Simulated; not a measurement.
Input and output for O (diamond type): DFT, PBEsol, all-electron LAPW, scalar-relativistic. This run: volume at 0.52 of the series' base cell.

The cell comes from a relaxation on PAW files under the same functional, begun from a prototype that needn't be the stable phase.

Command: `dft run input.yaml --threads 1 --pin off --max-ram 2048MiB --backend cpu --events-out ev --progress --plain --runs-dir out` It took 7.5 s on 1 thread of Arm Neoverse V2, with other jobs on the host, peak memory 0.28 GiB.

```yaml
crystal:
  lattice:
    - [0.0, 1.7446725456, 1.7446725456]
    - [1.7446725456, 0.0, 1.7446725456]
    - [1.7446725456, 1.7446725456, 0.0]
  atoms:
    - { symbol: O, position: [-0.125, -0.125, -0.125] }
    - { symbol: O, position: [0.125, 0.125, 0.125] }
kpoints:
  mp_grid: { grid: [14, 14, 14] }
scf:
  occupations: { method: fermi_dirac, width: 0.08 }
hamiltonian:
  xc: pbesol
  pseudopotentials: { kind: all_electron, lapw: { basis_error: 0.001 } }
output:
  forces: true
  stress: true
  eigenvalues: true
  populations: true
```

Output:

```
O: projections on atomic orbitals take those of the free atom 1s2 2s2 2p4, of charge +0.00 (hamiltonian.pseudopotentials.projection_atoms)
LAPW: plane waves up to 12.395 Å⁻¹, error target 1.0e-3 eV per atom; small_component_spin mean_spin; O in spheres of 0.755 Å, 8 of its electrons in bands, Dirac shells [] (how accurate: hamiltonian.pseudopotentials.lapw.basis_error, Limitations)
Engine: dft
Pseudopotentials: kind: all_electron
Pseudopotential: O, LAPW, valence charge 8, lapw/all_electron/scalar/gaussian/O, Koelling and Harmon's equation, gaussian nucleus
Functional definition: PBEsol
  exchange = pbesol_x
  correlation = pbesol_c
Crystal: 2 atoms, lattice volume = 10.621 Å³
Basis set: ecut = 585.332368982301 eV, 331 PW (Γ), exchange–correlation at level 2
Bands: 12, of which v1, the nominal top of the filled ones, is band 8 counted from 1 (7 counted from 0)
Symmetry: 48 space group operations
Space group: Fd-3m (ITA 227), of the structure as read, at distance tolerance 2.2e-5 Å
k-points: 104 of 2744
Non-local potential: O, projectors of the file, none
Initial density: superposition of atomic densities (chi_scale 0.1, normalization cell)
Initial wavefunctions: plane waves of lowest kinetic energy (no species holds an atomic orbital)
Functional: x = pbesol(κ = 0.804, μ = 0.12345679012345678), c = pbesol(β = 0.046)
iter 1 solved again at ethr=1.82e-3 eV; its pass at ethr=1.00e-1 eV (dr2=2.91e-1 eV) is discarded
SCF iter   1: F=—  HF=-4069.186353 eV  |F-HF|=—  |Δ(HF+E_count)|=         —  Δρ=6.40e-2  dr2=2.90e-1  ethr=1.82e-3  ⟨swp⟩=2.0  Hψ=9595  notcnv=0
preconditioner: auto → none  [metal: Δε(μ)=0.010 eV  Ē_g=21.837 eV  σ=0.080 eV  W_gap=0.03  n_scr=0 (ndim 8)  ℏωp=39.5 eV  f_vac=0.000  D(μ)=1.26/eV (n_scr^D=14)]
iter 2 solved again at ethr=9.64e-5 eV; its pass at ethr=1.82e-3 eV (dr2=1.54e-2 eV) is discarded
SCF iter   2: F=—  HF=-4068.945890 eV  |F-HF|=—  |Δ(HF+E_count)|=   2.40e-1  Δρ=1.48e-2  dr2=1.54e-2  ethr=9.64e-5  ⟨swp⟩=2.0  Hψ=6517  notcnv=0
SCF iter   3: F=—  HF=-4068.939792 eV  |F-HF|=—  |Δ(HF+E_count)|=   6.10e-3  Δρ=2.68e-3  dr2=4.04e-4  ethr=9.64e-5  ⟨swp⟩=2.0  Hψ=3593  notcnv=0
SCF iter   4: F=—  HF=-4068.939753 eV  |F-HF|=—  |Δ(HF+E_count)|=   3.94e-5  Δρ=1.34e-4  dr2=4.28e-7  ethr=2.52e-6  ⟨swp⟩=2.0  Hψ=3591  notcnv=0
SCF iter   5: F=-4068.939757 eV  HF=-4068.939757 eV  |F-HF|=1.66e-10  |Δ(HF+E_count)|=   4.44e-6  Δρ=1.56e-5  dr2=6.93e-9  ethr=2.67e-9  ⟨swp⟩=2.9  Hψ=4086  notcnv=0
SCF 1 converged in 5 iterations: F = -4068.939757 eV  dr2 = 6.93e-9
SCF converged after 5 iterations
Free energy (F): -4068.939757 eV
Harris-Foulkes:  -4068.939757 eV  (|F-HF|=1.66e-10)
Internal energy: -4068.913552 eV  (E = F + TS)
E sigma→0 (E₀):  -4068.926655 eV
Entropy (-TS):   -0.026206 eV (-13.103 meV/atom)
Fermi energy:    15.736679 eV
--- Per-component energies (eV) ---
  E_band       = -1935.790826
  E_kinetic    = 4124.891912
  E_xc         = -453.256275
  E_electrostatic = -7740.549189  (all electrons and nuclei)
  E_smearing   = -0.026206  (= −TS)
  E_closure    = 0.000000  (closes the sum)
  E_atoms      = -4068.039166  (free atoms, spherical and without spin; not in F)
  Σ components = -4068.939757   (vs F -4068.939757, Δ=0.00e0)
  Basis errors (estimates in eV, not in F): energy 4.4e-4 per atom: plane waves 4.3e-4 (2.7e-4 summed), levels above the bands 3.3e-114, relativity 3.6e-8, radial functions 4.2e-6, core shells 0.0e0; eigenvalues (radial functions only) 2.1e-5; not estimated: angular momenta, meshes, grids; target (lapw.basis_error) 1.0e-3; muffin-tin radii O 0.755 Å
--- Forces (eV/Å), atoms counted from 1 ---
  atom   1  O      0.00000000     0.00000000     0.00000000
  atom   2  O      0.00000000    -0.00000000     0.00000000
  max |Σ_I F_I| component: 1.85e-16 eV/Å
--- Stress (GPa, compression-positive) ---
      326.347444      -0.000000       0.000000
       -0.000000     326.347444       0.000000
        0.000000       0.000000     326.347444
  P = ⅓ Tr σ = 326.3474 GPa (3263.474 kbar)
--- Band table (eV; the first three rows and the last of 104) ---
  k-point 0: bands = ["-492.5724", "-492.5722", "-16.0833", "6.5905", "7.3608", "7.3608", "7.3608", "13.2749", "13.2749", "13.2749", "27.5368", "43.3661"]
  k-point 1: bands = ["-492.5724", "-492.5722", "-15.9527", "4.9914", "7.2050", "7.2050", "8.4707", "13.4698", "13.4698", "13.5483", "27.7933", "41.2454"]
  k-point 2: bands = ["-492.5724", "-492.5722", "-15.5651", "2.8311", "6.8164", "6.8164", "9.1758", "13.9608", "13.9608", "14.4232", "28.4434", "39.6734"]
  k-point 103: bands = ["-492.5723", "-492.5723", "-8.1234", "-8.1234", "1.6315", "1.6315", "14.5921", "14.5921", "18.4374", "18.4374", "29.9485", "29.9485"]
--- Löwdin populations: 2 sites ---
  site symbol       q [e]
     0      O      7.9628
     1      O      7.9628
  spilling = 0.004648 (of n_electrons = 16.000000)
```

populations.tsv:

```
# site	symbol	l	j	q
# orbitals = lowdin
# n_electrons = 16.000000
# spilling = 0.004648
# projection_atom_O: 1s2 2s2 2p4
0	O	0_1S	-	1.999618
0	O	0_2S	-	1.913026
0	O	1_2P	-	4.050168
1	O	0_1S	-	1.999618
1	O	0_2S	-	1.913026
1	O	1_2P	-	4.050168
```

Next run (volume at 0.45 of the series' base cell), as changes to the input before:

```diff
   lattice:
-    - [0.0, 1.7446725456, 1.7446725456]
-    - [1.7446725456, 0.0, 1.7446725456]
-    - [1.7446725456, 1.7446725456, 0.0]
+    - [0.0, 1.6625842055, 1.6625842055]
+    - [1.6625842055, 0.0, 1.6625842055]
+    - [1.6625842055, 1.6625842055, 0.0]
   atoms:
   mp_grid: { grid: [14, 14, 14] }
+  band_path:
+    path:
+      - [0.0, 0.0, 0.0]
+      - [0.5, 0.0, 0.5]
+      - [0.625, 0.25, 0.625]
+      - [0.375, 0.375, 0.75]
+      - [0.0, 0.0, 0.0]
+      - [0.5, 0.5, 0.5]
+      - [0.5, 0.25, 0.75]
+      - [0.5, 0.0, 0.5]
+    npoints: 8
 scf:
   populations: true
+  dos: { projected: true, de: 0.2, e_range: [-14, 8] }
```

Results part of the output:

```
SCF 1 converged in 5 iterations: F = -4065.250609 eV  dr2 = 1.08e-8
NSCF: frozen V_eff on 57 k-points
SCF converged after 5 iterations
Free energy (F): -4065.250609 eV
Harris-Foulkes:  -4065.250609 eV  (|F-HF|=1.97e-9)
Internal energy: -4065.228754 eV  (E = F + TS)
E sigma→0 (E₀):  -4065.239682 eV
Entropy (-TS):   -0.021854 eV (-10.927 meV/atom)
Fermi energy:    19.556268 eV
--- Per-component energies (eV) ---
  E_band       = -1893.165550
  E_kinetic    = 4144.883236
  E_xc         = -457.102171
  E_electrostatic = -7753.009820  (all electrons and nuclei)
  E_smearing   = -0.021854  (= −TS)
  E_closure    = 0.000000  (closes the sum)
  E_atoms      = -4068.039166  (free atoms, spherical and without spin; not in F)
  Σ components = -4065.250609   (vs F -4065.250609, Δ=0.00e0)
  Basis errors (estimates in eV, not in F): energy 4.5e-4 per atom: plane waves 4.4e-4 (2.8e-4 summed), levels above the bands 3.5e-115, relativity 2.6e-8, radial functions 6.5e-6, core shells 0.0e0; eigenvalues (radial functions only) 1.9e-5; not estimated: angular momenta, meshes, grids; target (lapw.basis_error) 1.0e-3; muffin-tin radii O 0.720 Å
--- Forces (eV/Å), atoms counted from 1 ---
  atom   1  O      0.00000000     0.00000000    -0.00000000
  atom   2  O     -0.00000000    -0.00000000     0.00000000
  max |Σ_I F_I| component: 3.70e-17 eV/Å
--- Stress (GPa, compression-positive) ---
      516.137484       0.000000       0.000000
        0.000000     516.137484       0.000000
        0.000000       0.000000     516.137484
  P = ⅓ Tr σ = 516.1375 GPa (5161.375 kbar)
--- Band table (eV; the first three rows and the last of 104) ---
  k-point 0: bands = ["-489.4074", "-489.4069", "-15.3983", "9.8564", "9.8564", "9.8564", "12.0289", "16.4771", "16.4771", "16.4771", "32.0864", "48.0274"]
  k-point 1: bands = ["-489.4074", "-489.4069", "-15.2496", "8.3264", "9.6716", "9.6716", "12.9442", "16.7115", "16.7115", "16.8516", "32.3613", "45.7362"]
  k-point 2: bands = ["-489.4074", "-489.4069", "-14.8074", "5.8476", "9.2137", "9.2137", "13.5504", "17.2975", "17.2975", "18.0748", "33.0489", "43.9951"]
  k-point 103: bands = ["-489.4072", "-489.4072", "-6.2234", "-6.2234", "3.1063", "3.1063", "18.7678", "18.7678", "22.4969", "22.4969", "34.2213", "34.2213"]
--- Löwdin populations: 2 sites ---
  site symbol       q [e]
     0      O      7.9480
     1      O      7.9480
  spilling = 0.006497 (of n_electrons = 16.000000)
```

The structure type is held throughout; the real material can change phase at far lower pressure.
